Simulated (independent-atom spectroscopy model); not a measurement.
## X-ray reflectivity of C / TiO₂ / Si

Simulated: specular X-ray reflectivity by Parratt recursion with Névot-Croce roughness and Henke factors; no beam divergence or background; θ is the grazing angle of incidence, not 2θ. Photon energy 8047.8 eV; layers from the top.

| layer | density (g/cm³) | thickness (nm) | roughness of its top (nm) |
| --- | --- | --- | --- |
| C | 2.19 | 10.9 | 0.88 |
| TiO₂ | 3.95 | 33.7 | 0.97 |
| Si | 2.33 | substrate | 0.45 |

```
θ (°)  log₁₀ R
 0.07     0.00
 0.09     0.00
 0.11     0.00
 0.13     0.00
 0.15     0.00
 0.17    -0.01
 0.19    -0.01
 0.21    -0.01
 0.23    -0.03
 0.25    -0.06
 0.27    -0.18
 0.29    -0.75
 0.31    -3.08
 0.33    -1.87
 0.35    -1.41
 0.37    -1.58
 0.39    -2.23
 0.41    -1.84
 0.43    -1.59
 0.45    -1.74
 0.47    -2.25
 0.49    -2.45
 0.51    -2.13
 0.53    -2.14
 0.55    -2.53
 0.57    -3.60
 0.59    -3.33
 0.61    -2.97
 0.63    -3.20
 0.65    -3.81
 0.67    -3.45
 0.69    -3.22
 0.71    -3.46
 0.73    -4.66
 0.75    -3.62
 0.77    -3.13
 0.79    -3.08
 0.81    -3.35
 0.83    -4.04
 0.85    -3.82
```

The reflectivity stays below one half from 0.29° on. Away from its ends the grid shows 7 minima deeper than 0.02 in log₁₀ R, and log₁₀ R is -3.8 at 0.85°.
